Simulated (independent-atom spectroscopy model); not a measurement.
Calculated thin-foil intensities (RBEB ionisation, xraylib yields and rates) for an ideal detector. Only a fixed set of main lines is modelled (Kα, Kβ; from Sc Lℓ, Lη, Lα, Lβ1-4,6,15, Lγ1-3; from Gd Mα and Mβ, which are rough), and Siegbahn partners within 80 eV are merged at their weighted mean. Lines under 0.5 % are left out. Conditions: 60 keV beam, spectrum up to 20 keV.

Question: Every element of the compound shows at least one peak. Which elements are present, and in what ratio?

```csv
energy (keV),relative intensity
0.525,80.0
1.582,4.0
1.649,1.5
1.806,100.0
1.872,42.8
1.902,0.59
1.943,5.9
2.196,0.75
3.795,3.0
4.142,0.96
4.285,77.8
4.620,34.3
4.690,13.5
4.781,0.66
4.935,11.8
5.281,5.3
5.549,3.0
14.142,36.5
15.832,5.8
16.085,0.74
```

In this model the signal per atom, relative to the largest, is 0.534 for the peak at 0.525, 1.00 for the peak at 1.806, 0.778 for the peak at 4.285.

Answer: Cs₂Sr₂O₃. Assignments: 0.525 O Kα1,2, 1.582 Sr Lℓ, 1.649 Sr Lη, 1.806 Sr Lα1,2, 1.872 Sr Lβ1, 1.902 Sr Lβ6, 1.943 Sr Lβ3,4, 2.196 Sr Lγ2,3, 3.795 Cs Lℓ, 4.142 Cs Lη, 4.285 Cs Lα1,2, 4.620 Cs Lβ1, 4.690 Cs Lβ3,4, 4.781 Cs Lβ6, 4.935 Cs Lβ2,15, 5.281 Cs Lγ1, 5.549 Cs Lγ2,3, 14.142 Sr Kα1,2, 15.832 Sr Kβ1,3, 16.085 Sr Kβ2. Intensity over signal per atom gives O 80.0/0.534 ≈ 150, Sr 100.0/1.00 ≈ 100, Cs 77.8/0.778 ≈ 100, in the ratio 3 : 2 : 2.
